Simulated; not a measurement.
KF (CsCl type, Pm-3m) is relaxed with DFT-r²SCAN with PAW potentials. What lattice parameters of the conventional cell result?

a = 3.179 Å.

Is it a metal or does it have a gap at this level?

A gap of 7.72 eV, indirect.

The first step of the workflow began from a Materials Project structure, measured or hypothetical; the Crystallography Open Database copy checked does not list it. It is not the phase usual at ambient conditions (space group No. 225). The cell was relaxed with r²SCAN under the symmetry of its start; phonons on a q-mesh show no instability.

Potentials: the later of the program's two PAW sets.
